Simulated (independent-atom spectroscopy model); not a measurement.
## X-ray reflectivity of HfO₂ / Si

Calculated: specular X-ray reflectivity by Parratt recursion with Névot-Croce roughness and Henke factors; no beam divergence or background; θ is the grazing angle of incidence, not 2θ. Photon energy 8047.8 eV; layers from the top.

```
layer  density (g/cm³)  thickness (nm)  roughness of its top (nm)
 HfO₂             8.73            3.57                       0.32
   Si             2.33       substrate                       0.27
```

```
θ (°)  log₁₀ R
  0.1    -0.02
 0.15    -0.03
  0.2    -0.05
 0.25    -0.34
  0.3    -0.56
 0.35    -0.73
  0.4    -0.89
 0.45    -1.03
  0.5    -1.17
 0.55    -1.31
  0.6    -1.45
 0.65    -1.58
  0.7    -1.72
 0.75    -1.87
  0.8    -2.02
 0.85    -2.18
  0.9    -2.35
 0.95    -2.53
    1    -2.73
 1.05    -2.96
  1.1    -3.21
 1.15    -3.50
  1.2    -3.84
 1.25    -4.21
  1.3    -4.45
 1.35    -4.35
  1.4    -4.14
 1.45    -3.97
  1.5    -3.85
 1.55    -3.77
  1.6    -3.72
 1.65    -3.70
  1.7    -3.70
 1.75    -3.71
  1.8    -3.74
 1.85    -3.78
  1.9    -3.83
 1.95    -3.90
    2    -3.99
 2.05    -4.08
  2.1    -4.20
 2.15    -4.33
  2.2    -4.48
 2.25    -4.66
  2.3    -4.87
 2.35    -5.14
  2.4    -5.47
 2.45    -5.91
  2.5    -6.35
 2.55    -6.16
```

The reflectivity stays below one half from 0.25° on. Away from its ends the grid shows 2 minima deeper than 0.02 in log₁₀ R, and log₁₀ R is -6.2 at 2.55°.
